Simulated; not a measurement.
GaAs:
```cif
data_As4Ga4
_chemical_formula_sum 'Ga4 As4'
_space_group_name_H-M_alt 'P42/mnm'
_space_group_IT_number 136
_space_group_name_Hall '-P 4n 2n'
_cell_length_a 6.91613
_cell_length_b 6.91613
_cell_length_c 4.00384
_cell_angle_alpha 90.000
_cell_angle_beta 90.000
_cell_angle_gamma 90.000
loop_
_atom_site_label
_atom_site_type_symbol
_atom_site_symmetry_multiplicity
_atom_site_Wyckoff_symbol
_atom_site_fract_x
_atom_site_fract_y
_atom_site_fract_z
_atom_site_occupancy
Ga1 Ga 4 g 0.17597 0.17597 0.50000 1
As1 As 4 f 0.31783 0.31783 0.00000 1
```

Relaxed with PBEsol. The unnamed program at the PBEsol level (PAW) gives a gap of 0.48 eV.

Problem. What gap does HSE06 give on the same cell (PAW)?

Solution. 1.35 eV, 0.86 eV more. The hybrid was solved on a coarser mesh and at special points; its gap is the smallest among all of these.

```csv
k,v1 PBEsol,c1 PBEsol,v1 HSE06,c1 HSE06
Γ,0.00,0.48,(withheld),(withheld)
Z,-2.18,2.24,-2.34,2.96
M,-1.27,1.72,(withheld),(withheld)
A,-1.63,0.62,-1.76,1.35
R,-1.20,1.67,(withheld),(withheld)
X,-0.70,1.73,(withheld),(withheld)
```

Problem. Top valence (v1) and lowest conduction level (c1) in eV from each method's valence maximum (which need not be a listed point): supply the withheld HSE06 values.

Solution. 
- R, v1 HSE06: -1.32
- R, c1 HSE06: 2.37
- M, v1 HSE06: -1.41
- M, c1 HSE06: 2.56
- Γ, v1 HSE06: 0.00
- Γ, c1 HSE06: 1.43
- X, v1 HSE06: -0.80
- X, c1 HSE06: 2.49

Cost on shared cores: the PBEsol run (SCF on a 4×4×7 mesh, then bands and DOS) about 3 core-minutes (a rough figure), the HSE06 run (SCF on 3×3×4, then a few points) roughly 6 core-minutes; the tasks are unlike.

Space group P4_2/mnm. The start of the workflow was typed in or built on a structure type; neither database checked (COD, Materials Project) lists it. It is not the phase usual at ambient conditions (space group No. 216). The PBEsol relaxation kept the symmetry of its start; of distortions, only those at the zone centre were tested. The volume moved by 16 % from the start of the relaxation. Scalar-relativistic: spin–orbit coupling is off unless named, which matters more the heavier the elements.

Potentials: the earlier of the program's two PAW sets. The files were generated under PBE; for other functionals the program regenerates the frozen cores, and for LDA and PBEsol the local potential too.
